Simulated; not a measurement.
Relaxed candidate structures of C:

A. R-3m, hexagonal axes (No. 166), hR2, AFLOW prototype A_hR2_166_c (as in C); a = b = 2.456 Å, c = 10.629 Å, α = β = 90.00°, γ = 120.00°; C 6c (0.000, 0.000, 0.333)

B. Fd-3m, origin choice 1 (No. 227), cF8, diamond type; a = b = c = 3.5603 Å, α = β = γ = 90.00°; C 8b (0.500, 0.500, 0.500)

C. P6₃/mmc (No. 194), hP6, AFLOW prototype A_hP6_194_h (as in C); a = b = 4.4360 Å, c = 2.5219 Å, α = β = 90.00°, γ = 120.00°; C 6h (0.104, 0.552, 0.250)

D. P6₃/mmc (No. 194), hP4, AFLOW prototype A_hP4_194_f (as in C); a = b = 2.5032 Å, c = 4.1689 Å, α = β = 90.00°, γ = 120.00°; C 4f (0.333, 0.667, 0.063)

Task: Put the candidates in order of energy per atom, lowest first, for r2SCAN (plane waves to 500 eV, PAW, scalar-relativistic).

Result: A (reference), B (+114 meV/atom), D (+142 meV/atom), C (+430 meV/atom)

Task: Give each candidate's band gap.

Result: A: no gap (rhombohedral graphite, a semimetal whose bands meet near the K point); B: 4.36 eV (no spin-orbit coupling); C: 2.44 eV (no spin-orbit coupling); D: 3.60 eV (no spin-orbit coupling).

1 run with a doubtful electronic state, a coarser numerical grid, an end not at rest or a source that can't be used is left out. 7 generated cells of layers, chains or molecules, poorly bound without dispersion, are left out. Each run could gain symmetry but not lose that of its start, so entries can be saddle points. From databases, or of a type measured for this composition: Fd-3m, cF8, diamond type; P6₃/mmc, hP4, AFLOW prototype A_hP4_194_f (as in C); A is rhombohedral graphite, and C is a generated cell that was not matched to a known phase here. Energies are at zero temperature and pressure, without zero-point motion. No spin polarisation in the result. No dispersion correction is included, so spacings between layers, chains or molecules are soft and tend to come out too large.
